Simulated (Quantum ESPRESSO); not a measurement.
RbCaCl$_{3}$, space group R3c (No. 161):

```
CELL_PARAMETERS angstrom
      3.80402     2.19625     6.08893
     -3.80402     2.19625     6.08893
      0.00000    -4.39250     6.08893
ATOMIC_POSITIONS crystal
  Rb 0.25798 0.25798 0.25798
  Rb 0.75798 0.75798 0.75798
  Ca 0.00588 0.00588 0.00588
  Ca 0.50588 0.50588 0.50588
  Cl 0.25331 0.69586 0.81546
  Cl 0.81546 0.25331 0.69586
  Cl 0.69586 0.81546 0.25331
  Cl 0.31546 0.19586 0.75331
  Cl 0.19586 0.75331 0.31546
  Cl 0.75331 0.31546 0.19586
```
The geometry is a computed Materials Project entry, not a measured one. It is RbCaCl3 in R3c; whether this form has been observed was not checked. Stability against distortions was not tested.

```tsv
site	Wyckoff letter	site symmetry
Rb	a	3
Ca	a	3
Cl	b	1
```

Cores are frozen. Against all-electron runs on small test molecules, this scheme's |Vzz| missed by −3 to −9 % on Cl. Rb, Ca had no test against all-electron runs.

Q: Where does symmetry force the field gradient to vanish or to be axial, and what does the PAW reconstruction of the field gradient on a scalar-relativistic PBE ground state (a modified build of Quantum ESPRESSO, JTH datasets) give?

A: 
```tsv
site	by symmetry	Vzz (a.u.)	η_Q
Rb	axial, η = 0 (an axis of order 3 or more)	0.162	0.00
Ca	axial, η = 0 (an axis of order 3 or more)	0.040	0.00
Cl	η is free	0.386	0.06
```
